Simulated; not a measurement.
An input:

Input:
```yaml
crystal:
  lattice:
    - [5.143729149, 0.0, 0.0]
    - [-2.5718645745, 4.4546001132, 0.0]
    - [0.0, 0.0, 4.0668103476]
  atoms:
    - { symbol: La, position: [0.0, 0.0, 0.0] }
    - { symbol: Cu, position: [0.0, 0.5, 0.5] }
    - { symbol: Cu, position: [0.5, 0.0, 0.5] }
    - { symbol: Cu, position: [0.5, 0.5, 0.5] }
    - { symbol: Cu, position: [0.3333333333, 0.6666666667, 0.0] }
    - { symbol: Cu, position: [0.6666666667, 0.3333333333, 0.0] }
kpoints:
  mp_grid: { grid: [9, 9, 10] }
hamiltonian:
  xc: r2scan
  pseudopotentials: { kind: paw }
scf:
  occupations: { method: gaussian, width: 0.1 }
relax:
  f_tol: 0.01
  max_steps: 60
  cell: { stress_tol: 0.015 }
output: { eigenvalues: true }
```

Task: How many symmetry operations and irreducible k-points will the run report?

Result: 24 operations, 72 of 810 k-points.

Task: With a cutoff of 500 eV, how many plane waves at Γ?

Result: 2367.

It took around 5 core-minutes (rough) on shared server cores.

Space group P6/mmm. The first step of the workflow began from a Materials Project structure, measured or hypothetical; the Crystallography Open Database copy checked does not list it. Its standing as an ambient phase is unchecked. Symmetry was held in the r²SCAN relaxation; whether a distortion lowers the energy is not shown. The run is not spin-polarised. Spin–orbit coupling is left out wherever it is not named.

Potentials: the later of the program's two PAW sets.

The program is a plane-wave DFT code.
